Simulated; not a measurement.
Given:

AgI:
```yaml
crystal:
  lattice:
    - [0.00000, 3.22498, 3.22498]
    - [3.22498, 0.00000, 3.22498]
    - [3.22498, 3.22498, 0.00000]
  atoms:
    - { symbol: Ag, position: [0.75000, 0.75000, 0.75000] }
    - { symbol: I, position: [0.00000, 0.00000, 0.00000] }
```

This is the PBEsol-relaxed structure.

Problem. All from DFT-PBEsol with PAW potentials, unless another level is named. Give the Born charges (a third of the trace).

Solution. Ag +1.21, I -1.21 e.

Problem. What about the largest static χ(2) component?

Solution. 9.3 pm/V.

Space group F-43m (zinc blende). The PBEsol relaxation kept the symmetry of its start. The run is not spin-polarised. Spin–orbit coupling is left out wherever it is not named.

Potentials: the later of the program's two PAW sets.
